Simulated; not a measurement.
CsSnBr3 (cubic perovskite)

```cif
data_Br3CsSn
_chemical_formula_sum 'Cs1 Sn1 Br3'
_space_group_name_H-M_alt 'Pm-3m'
_space_group_IT_number 221
_space_group_name_Hall '-P 4 2 3'
_cell_length_a 5.82842
_cell_length_b 5.82842
_cell_length_c 5.82842
_cell_angle_alpha 90.000
_cell_angle_beta 90.000
_cell_angle_gamma 90.000
loop_
_atom_site_label
_atom_site_type_symbol
_atom_site_symmetry_multiplicity
_atom_site_Wyckoff_symbol
_atom_site_fract_x
_atom_site_fract_y
_atom_site_fract_z
_atom_site_occupancy
Cs1 Cs 1 a 0.00000 0.00000 0.00000 1
Sn1 Sn 1 b 0.50000 0.50000 0.50000 1
Br1 Br 3 c 0.00000 0.50000 0.50000 1
```

Grid over V/V₀ and (c/a)/(c/a)₀, subscript 0 meaning the relaxed cell; the conventional c axis lies along z; no internal relaxation.

Computed with r2SCAN (plane waves to 500 eV, PAW, scalar-relativistic). k mesh 6×6×6 (Γ-centred), Fermi-Dirac smearing 0.05 eV. E stands for the smeared free energy. Stress and pressure are positive under compression. CsSnBr3 was placed on the cubic-perovskite prototype, the structure it takes around room temperature and above; on cooling it distorts to lower symmetry. CsSnBr3 was relaxed with its symmetry unable to fall. The zero of ΔE is the relaxed starting cell.

ΔE (kJ/mol of atoms), with V/V₀ across and (c/a)/(c/a)₀ down:

| (c/a)/(c/a)₀ \ V/V₀ | 0.960 | 0.980 | 1.000 | 1.020 | 1.040 |
|---|---|---|---|---|---|
| 0.960 | 1.13 | 0.74 | 0.59 | 0.65 | 0.90 |
| 0.980 | 0.62 | 0.26 | 0.14 | 0.23 | 0.51 |
| 1.000 | 0.46 | 0.11 | 0.00 | 0.10 | 0.39 |
| 1.020 | 0.61 | 0.25 | 0.13 | 0.22 | 0.50 |
| 1.040 | 1.03 | 0.65 | 0.50 | 0.57 | 0.82 |

σzz (GPa), with V/V₀ across and (c/a)/(c/a)₀ down:

```
(c/a)/(c/a)₀ \ V/V₀  0.960  0.980  1.000  1.020  1.040
-------------------  -----  -----  -----  -----  -----
0.960                 2.55   1.91   1.33   0.81   0.34
0.980                 1.72   1.14   0.62   0.15  -0.27
1.000                 0.99   0.47   0.01  -0.41  -0.78
1.020                 0.36  -0.11  -0.52  -0.89  -1.22
1.040                -0.19  -0.61  -0.98  -1.31  -1.60
```

Derived quantities:

Shear modulus C′ = (C11 − C12)/2 (fit, atoms clamped): 21 GPa
Lowest place on the grid: V/V₀ = 1.000, (c/a)/(c/a)₀ = 1.000 (0.0 meV/atom)
Highest place on the grid: V/V₀ = 0.960, (c/a)/(c/a)₀ = 0.960 (11.7 meV/atom)

The 25 points together took roughly 13 core-minutes.

(Under strain, the slope of the energy per volume gives the stress and its curvature an elastic modulus.)
